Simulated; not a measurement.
# YTh

Method: LDA, scalar-relativistic; no spin polarisation; PAW, 420 eV, Γ-centred 10×10×10 mesh, 0.05 eV Gaussian smearing. The datasets are the program's generated set soft_2.

```
Th Y
1.0
     1.76412    1.01852    5.65383
    -1.76412    1.01852    5.65383
     0.00000   -2.03703    5.65383
Th Y
1 1
Direct
  0.00000 0.00000 0.00000
  0.50000 0.50000 0.50000
```

The chain of runs began from a structure of the Materials Project database, expanded in volume; all values here are this work's own. Such entries can be computed or ordered models and not known phases.

At this volume the pressure is -2.0 GPa, so the search was stopped short, and this level's equilibrium lies at a smaller volume.

Path: Γ–T–H2 | H0–L–Γ–S0 | S2–F–Γ, with Γ = (0.000, 0.000, 0.000), T = (0.500, 0.500, 0.500), H2 = (0.812, 0.188, 0.500), H0 = (0.500, -0.188, 0.188), L = (0.500, 0.000, 0.000), S0 = (0.344, -0.344, 0.000), S2 = (0.656, 0.000, 0.344), F = (0.500, 0.000, 0.500) in reciprocal vectors of the calculation's cell.

**Question.** Is it a metal or an insulator, and if it has a gap, where are the band edges on this path?

**Answer.** A metal: bands cross the Fermi level.

Bands as a text map, energy in eV from the Fermi level (dashes), each leg drawn with the same width:
```
  3.57 |********* *         ******  ******  **   **   ** * ****
  3.21 |     ************ **********        * ********  ***    
  2.86 |******   **************** *****************************
  2.50 |         * ***          ******  *****      *********** 
  2.14 |****    * ****      *****  ***********    ******   ****
  1.79 |*** ********* *****************************************
  1.43 |*********   *******       **********  *****************
  1.07 |******** *   ****        ***  *** *****  ***   **  * **
  0.71 |**** *  * * **   **     * *  ****  ******     *  **  **
  0.36 |    **** ****      ********      *  * *      *      ** 
  0.00 |------****----***********--***---**--*-**---*------**--
 -0.36 |         *****     *       **      **    ***       *   
 -0.71 |          * ********      *       ** **  **            
 -1.07 |           *  ************         * ***** *      *    
 -1.43 |           ***   * **  *****      * ***   * **   *     
 -1.79 |          **  ***    *      *       *  *** *  *** **   
 -2.14 |          * **        ****   *   *        * *    *  *  
 -2.50 |******   *                *   ***          **** *    **
 -2.86 |      ***                          *          *****    
 -3.21 |        *                  *                           
 -3.57 |      **                          *                *   
 -3.93 |     *                      *                          
 -4.29 |   **                            *                  *  
 -4.64 | **                          ** *                    * 
 -5.00 |*                              *                      *
 -5.36 |                                                       
 -5.71 |                                                       
 -6.07 |                                                       
        Γ      T      HH       L       Γ       SS      F      Γ
```

With 23 valence electrons in the calculation's cell and no magnetic order, the bands, two electrons each, can't all be full or empty: band theory demands a metal. (Only strong correlation, outside this picture, could make a Mott insulator of it.)

These numbers lack spin–orbit coupling.

The LDA single point behind this (2 atoms in its input) took 14 s (wall time) on 4 threads (processor not recorded). Command: `dft run input.yaml --threads 4 --pin off --max-ram 4096MiB --backend cpu --events-out ev --progress --plain --runs-dir out`. The program was a development build.
